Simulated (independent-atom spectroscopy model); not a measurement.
Calculated: angle-resolved photoelectron peak ratio of a uniform film on a substrate, with effective attenuation lengths from TPP-2M inelastic mean free paths (nominal band gaps) corrected for elastic scattering by the single-scattering albedo, Dirac-Hartree-Slater cross sections, magic-angle geometry in the dipole approximation. Angles are from the surface normal. Film Ag (10.06 g/cm³) on Si (2.33 g/cm³), photon energy 1253.6 eV, peaks Ag 3d5/2 (film) and Si 2s (substrate).

Attenuation lengths: 1.06 nm for the film peak in the film, 1.26 nm for the substrate peak in the film and 2.33 nm in the substrate.

Question: The model is R = R∞·[1 − exp(−d/(L_f cos θ))]/exp(−d/(L_s cos θ)), with L_f and L_s the lengths of the film and substrate peaks in the film, and R∞ = 6.228 the ratio of the two bulk signals. How thick is the film?

| emission angle (°) | film/substrate ratio |
| --- | --- |
| 0 | 3.74 |
| 10 | 3.81 |
| 20 | 4.03 |
| 30 | 4.45 |
| 40 | 5.18 |
| 45 | 5.73 |
| 50 | 6.48 |
| 55 | 7.55 |

Answer: d = 0.53 nm. At normal emission 1 − exp(−d/L_f) = 0.395 and exp(−d/L_s) = 0.658, which gives R ≈ 3.74.
